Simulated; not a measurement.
Clean, relaxed (110) surface of Ti, space group P6_3/mmc (No. 194) (top face towards +c; atoms held fixed, by place in the list: 1, 2, 3, 4, 5, 6, 7, 8):

```
Ti
1.0
     9.30127    0.00000    0.00000
     0.00000    5.08956    0.00000
     0.00000    0.00000   22.87692
Ti
20
Direct
  0.37500 0.16667 0.37155
  0.87500 0.16667 0.37155
  0.12500 0.83333 0.37155
  0.62500 0.83333 0.37155
  0.37500 0.66667 0.43578
  0.87500 0.66667 0.43578
  0.12500 0.33333 0.43578
  0.62500 0.33333 0.43578
  0.37500 0.16779 0.49715
  0.87500 0.16779 0.49715
  0.12500 0.83221 0.49715
  0.62500 0.83221 0.49715
  0.37500 0.66062 0.55901
  0.87500 0.66062 0.55901
  0.12500 0.33938 0.55901
  0.62500 0.33938 0.55901
  0.37500 0.20014 0.61986
  0.87500 0.20014 0.61986
  0.12500 0.79986 0.61986
  0.62500 0.79986 0.61986
```

Method: DFT PBE, scalar-relativistic, plane waves, PAW. Cutoff 420 eV; k points 3×6×1 on the computed 20-atom cell (Γ-centred); Gaussian smearing, width 0.10 eV; no spin polarisation. A dipole correction removes the field between periodic images along c.

GaCH3 is put at the top (Ti) at (0.62, 0.80) site, one adsorbate per 47.3 Å², and relaxed. The adsorption energy is E(slab + adsorbate) − E(slab) − E(free adsorbate, spin-polarised where open-shell). Heights count from the highest slab atom after relaxation. Bonded neighbours lie within 1.25 times the sum of covalent radii (1.35 for H) and, on that scale, within 12 % of the closest. With the adsorbate the cell is lengthened along c to keep the vacuum.

Problem. How strongly does it bind, and where does its anchoring atom end?

Solution. -2.71 eV; at (0.62, 0.30), 2 bonded neighbours (Ti).

Problem. How high does its anchoring atom sit over the highest slab atom, and what is the shortest contact with the surface?

Solution. 1.26 Å; Ga–Ti 2.52 Å.

Problem. The clean face has a work function of 3.21 eV. How does the adsorbate change it?

Solution. By +0.41 eV.

Problem. Does the adsorbate stay in one piece?

Solution. Yes.

Each end is the local minimum or symmetric point that its start leads to. The slab is only 5.9 Å thick, so the energies aren't converged with thickness.

Cost: 3 runs of about 66 core-minutes in all, on AMD EPYC 9R45 (Zen 5) (shared hosts).